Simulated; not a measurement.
HfTe$_{2}$ (R-3m), relaxed with PBE+D3(BJ) (plane waves, PAW): a = b = 3.8855 Å, c = 20.5366 Å, α = β = 90.00°, γ = 120.00°.

| Property | Value |
|---|---|
| ΔH_f (eV/atom) | -0.79 |

Question: The same phase is relaxed and computed with LDA in the same code. What are the cell and these values now?

Answer: a = b = 3.8324 Å, c = 20.4838 Å, α = β = 90.00°, γ = 120.00°.

ΔH_f (eV/atom): -0.79

Constructed cells (a structure type filled with these elements, in neither database checked): HfTe2, R-3m (Hf on 3a, Te on 6c). Weakly bound layers, chains or molecules computed without a dispersion correction, so cells and soft constants are ill determined: HfTe2, R-3m (Hf on 3a, Te on 6c) with LDA. All cells were relaxed under the symmetry of their starts (and spin orders); stability against distortions was not tested throughout. Rows with no word on spin ran without spin polarisation. Scalar-relativistic: spin–orbit coupling is off unless named, which matters more the heavier the elements.

Potentials: the later of the program's two PAW sets.

The program is a plane-wave DFT code.

Formation energies count from the lowest solids of the elements computed at the same level, not from gases.
